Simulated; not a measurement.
Here is the system:

Ga$_{2}$S$_{3}$:
```cif
data_Ga4S6
_chemical_formula_sum 'Ga4 S6'
_space_group_name_H-M_alt 'P 1'
_space_group_IT_number 1
_cell_length_a 6.41408
_cell_length_b 6.41408
_cell_length_c 7.00394
_cell_angle_alpha 63.459
_cell_angle_beta 116.541
_cell_angle_gamma 120.222
loop_
_space_group_symop_operation_xyz
  'x, y, z'
loop_
_atom_site_label
_atom_site_type_symbol
_atom_site_fract_x
_atom_site_fract_y
_atom_site_fract_z
_atom_site_occupancy
Ga1 Ga 0.86413 0.26958 0.38063 1
Ga2 Ga 0.73042 0.13587 0.88063 1
Ga3 Ga 0.55319 0.64033 0.37164 1
Ga4 Ga 0.35967 0.44681 0.87164 1
S1 S 0.56305 0.24436 0.49491 1
S2 S 0.75564 0.43695 0.99491 1
S3 S 0.23899 0.59390 0.48687 1
S4 S 0.40610 0.76101 0.98687 1
S5 S 0.08986 0.08304 0.01693 1
S6 S 0.91696 0.91014 0.51693 1
```

This is the PBEsol-relaxed structure.

Q: All from PBEsol (plane waves, PAW), unless another level is named. Give the electron effective mass.

A: 0.18, 0.26, 0.26 mₑ (principal values).

Q: Predict the hole effective mass.

A: 0.31, 1.8, 28 mₑ (principal values).

Q: Next, the formation energy from the elements (no fitted shifts)?

A: -0.68 eV/atom.

Q: Give the conduction-band minimum.

A: at Γ.

Space group Cc. The workflow started from a Materials Project entry (that database holds measured and hypothetical structures alike); the Crystallography Open Database files this formula in space group No. 9, but the cells were not matched. Its standing as an ambient phase is unchecked. Symmetry was held in the PBEsol relaxation; whether a distortion lowers the energy is not shown. The references are the lowest solids computed at this level, not always the standard phases. Scalar-relativistic: spin–orbit coupling is off unless named, which matters more the heavier the elements.

Potentials: the later of the program's two PAW sets.

Edges and masses are those of Kohn–Sham bands, whose gap is no quasiparticle gap.
